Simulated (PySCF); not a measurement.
## Data sheet of OSc (SMILES [O]=[Sc], multiplicity 2)

**Molecular properties.** Dipole moment: 4.11 D (CAM-B3LYP/def2-TZVPD, PySCF) [1]. Dipole moment: 3.52 D (PBE/def2-TZVPD, PySCF) [1]. Dipole moment: 3.65 D (r2SCAN/def2-TZVPD, PySCF) [2]. Dipole moment: 3.80 D (ωB97X/def2-TZVPD, PySCF) [1]. Mean static polarisability: 104 bohr³ (CAM-B3LYP/def2-TZVPD, PySCF) [1]. Mean static polarisability: 112 bohr³ (PBE/def2-TZVPD, PySCF) [1]. Mean static polarisability: 112 bohr³ (r2SCAN/def2-TZVPD, PySCF) [2]. Mean static polarisability: 128 bohr³ (ωB97X/def2-TZVPD, PySCF) [1].

[1] gas phase, geometry B3LYP-D3(BJ)/def2-TZVPD. [2] gas phase, geometry PBE-D3(BJ)/def2-TZVPD.

Each value carries the errors of the level beside it; levels differ from row to row.
